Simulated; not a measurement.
SiS2 in space group Ibam (No. 72; S on 8j, Si on 4a) at seven volumes, the unnamed program at the r²SCAN+D4 level (PAW), shape and atoms relaxed at each. One row is withheld.

| V (Å³/atom) | P (GPa) | gap on the k-mesh (eV) |
|---|---|---|
| 22.393 | 1.58 | 2.95 |
| 23.131 | 0.90 | 3.03 |
| 23.869 | 0.38 | 3.10 |
| 24.608 | 0.00 | 3.17 |
| 25.346 | -0.28 | 3.24 |
| 26.084 | -0.49 | 3.30 |
| 26.822 | ? | ? |

Question: Fit the shown pressures and predict the withheld one.

Answer: P = (3/2)B₀(x^(7/2) − x^(5/2))[1 + (3/4)(B′ − 4)(x − 1)] with x = (V₀/V)^(2/3). Least squares on the six rows gives V₀ = 24.604 Å³/atom, B₀ = 11.0 GPa, B′ = 9.32. At V = 26.822, x = 0.9441 and P = -0.62 GPa. The run itself gave -0.63 GPa.

Question: Do the same for the gap.

Answer: A parabola in y = ln(V/V₀) gives E_g = 3.17 + (2.3)y + (-1)y² eV; at y = 0.0863 that is 3.36 eV. The run gave 3.35 eV.

Symmetry was held in the r²SCAN+D4 relaxation.

Potentials: the later of the program's two PAW sets.
